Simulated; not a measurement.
Given:

CdTe:
```
CdTe
1.0
    4.58321     0.00000     0.00000
   -2.29161     3.96918     0.00000
    0.00000     0.00000     7.51494
Cd Te
2 2
Cartesian
  0.00000   2.64612   0.00207
  2.29161   1.32306   3.75954
  0.00000   2.64612   2.81603
  2.29161   1.32306   6.57350
```

This is the PBEsol-relaxed structure. Tensor components refer to the Cartesian frame of this cell.

Q: All from PBEsol in a plane-wave PAW code, unless another level is named. Predict the hole effective mass, band 1 of 2 at the edge.

A: 1.2 along x, 1.2 along z (mₑ).

Q: What about the electron effective mass?

A: 0.056, 0.061, 0.061 mₑ (principal values).

Q: And the valence-band maximum?

A: at Γ.

Q: Give the weight of the valence-edge state by species (Voronoi cells).

A: Te 81 %, Cd 19 %.

Q: Give the weight of the conduction-edge state by species (Voronoi cells).

A: Cd 65 %, Te 35 %.

Space group P6_3mc (wurtzite). The workflow started from a Materials Project entry (that database holds measured and hypothetical structures alike); the Crystallography Open Database copy checked does not list it. It is not the phase usual at ambient conditions (space group No. 216). The cell was relaxed with PBEsol under the symmetry of its start; whether a distortion lowers the energy is not shown. Spin–orbit coupling is left out wherever it is not named.

Potentials: the later of the program's two PAW sets.

Edges and masses are those of Kohn–Sham bands, whose gap is no quasiparticle gap.
